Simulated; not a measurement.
GaN (rock salt, Fm-3m) at seven volumes, DFT-PBE with PAW potentials, scaled uniformly. One row is withheld.

| V (Å³/atom) | P (GPa) |
|---|---|
| 8.844 | 24.58 |
| 9.136 | 14.97 |
| 9.428 | 6.86 |
| 9.719 | 0.00 |
| 10.011 | ? |
| 10.302 | -10.66 |
| 10.594 | -14.76 |

Question: Fit the shown pressures and predict the withheld one.

Answer: P = (3/2)B₀(x^(7/2) − x^(5/2))[1 + (3/4)(B′ − 4)(x − 1)] with x = (V₀/V)^(2/3). Least squares on the six rows gives V₀ = 9.720 Å³/atom, B₀ = 209 GPa, B′ = 4.62. At V = 10.011, x = 0.9805 and P = -5.76 GPa. The run itself gave -5.78 GPa.

This is a known high-pressure phase of the composition, computed here at zero pressure and temperature. The PBE relaxation kept the symmetry of its start; its stability against distortions is not shown here.

Potentials: the later of the program's two PAW sets.
